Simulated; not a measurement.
Polymorphs of GdTaO2

Method: DFT PBE, scalar-relativistic, plane waves, PAW. Settings: cutoff 420 eV, Γ-centred meshes spaced at most about 0.3 Å⁻¹, and about 0.25 Å⁻¹ or finer for metals (2π included), Gaussian smearing. Spin is collinear.

Formation energies are uncorrected and refer to the elements' standard structures at the same level (O₂ as a molecule).

Temperature and zero-point effects are left out. Larger cells and other orderings weren't all tried, so the list isn't exhaustive. Spin–orbit coupling, which can matter for Ta, is left out. In such compounds of Gd a zero gap at this level may well be an artefact, since no Hubbard U is applied. Another magnetic order may lie lower.

Invented guesses were relaxed alike, and ends that match in structure, energy and magnetic state were merged. ΔE counts from the first row. Coordination counts O atoms around Gd and Ta (those within 1.25 times the shortest such distance or 1.15 times the sum of covalent radii, 1.27 where that leaves under three; the shortest distance is added where it exceeds 1.18 times the sum of covalent radii). The ends were matched against large subsets of the Crystallography Open Database and the Materials Project, so a missing match doesn't prove that a structure is unreported.

| # | reached from | type and space group | atoms | Å³/atom | coordination | ΔE (meV/atom) | gap on mesh (eV) | moments | in databases |
| --- | --- | --- | --- | --- | --- | --- | --- | --- | --- |
| 1 | CuPtO2 type (Pmmm) | Pmmm (No. 47) | 4 | 16.2 | Gd 4, Ta 4 | 0 | 0.00 | parallel, 6.7 μB | no match |
| 2 | LiTlO2 type (P4/mmm) | P4/mmm (No. 123) | 4 | 13.0 | Gd 6, Ta 6 | 320 | 0.00 | parallel, 6.7 μB, with smaller opposite ones on Ta | no match |
| 3 | random cell | P4/mmm (No. 123) | 4 | 25.4 | Gd 8 from 3.9 Å, Ta 4 | 698 | 0.00 | parallel, 7.1 μB | no match |
| 4 | random cell | P4/mmm (No. 123) | 4 | 14.4 | Gd 4, Ta 8 | 922 | 0.00 | parallel, 6.7 μB, with smaller opposite ones on Ta | no match |
| 5 | random cell | P6/mmm (No. 191) | 4 | 24.6 | Gd 6, Ta 12 from 4.4 Å | 2148 | 0.00 | opposed, unequal moments (Gd +6.6, Ta -2.6, O -0.4 μB) | no match |

The lowest: Space group Pmmm (No. 47), orthorhombic, a = 3.389 Å, b = 3.636 Å, c = 5.259 Å. Gd has 4 O at 2.31 Å, 2 Gd at 3.39 Å, 8 Ta at 3.62 Å and 2 Gd at 3.64 Å; around Ta lie 4 O at 2.08 Å, 2 Ta at 3.39 Å, 8 Gd at 3.62 Å and 2 Ta at 3.64 Å; O has 2 Ta at 2.08 Å, 2 Gd at 2.31 Å and 1 O at 2.41 Å. Its energy over the elements is −2.10 eV/atom. A negative formation energy is needed for stability but isn't enough: competing phases decide. An observed structure of this formula, if there is one, may be missing.

```cif
data_structure
_symmetry_space_group_name_H-M 'Pmmm'
_symmetry_Int_Tables_number 47
_cell_length_a 3.3891
_cell_length_b 3.6358
_cell_length_c 5.2594
_cell_angle_alpha 90.000
_cell_angle_beta 90.000
_cell_angle_gamma 90.000
_cell_volume 64.81
loop_
_atom_site_label
_atom_site_type_symbol
_atom_site_symmetry_multiplicity
_atom_site_Wyckoff_symbol
_atom_site_fract_x
_atom_site_fract_y
_atom_site_fract_z
_atom_site_occupancy
Gd1 Gd 1 a 0.00000 0.00000 0.00000 1
Ta1 Ta 1 h 0.50000 0.50000 0.50000 1
O1 O 2 r 0.00000 0.50000 0.72927 1
```

The second: Space group P4/mmm (No. 123), tetragonal, a = 3.348 Å, c = 4.641 Å. Around Gd lie 6 O at 2.32–2.37 Å and 8 Ta at 3.31 Å; around Ta lie 6 O at 2.32–2.37 Å and 8 Gd at 3.31 Å; O on its first site has 2 Ta at 2.32 Å and 4 Gd at 2.37 Å; O on its second site has 2 Gd at 2.32 Å and 4 Ta at 2.37 Å. Counting O atoms around Gd and Ta, the first has Gd 4, Ta 4 and the second has Gd 6, Ta 6. Cells relaxed within their symmetry can be saddle points.

```xyz
4
Lattice="3.3475 0.0000 0.0000 0.0000 3.3475 0.0000 0.0000 0.0000 4.6410" Properties=species:S:1:pos:R:3 pbc="T T T"
Gd    1.6738    1.6738    2.3205
Ta    0.0000    0.0000    0.0000
O     0.0000    0.0000    2.3205
O     1.6738    1.6738    0.0000
```

Some types were kept out of the candidates beforehand, so the set may lack a known form.
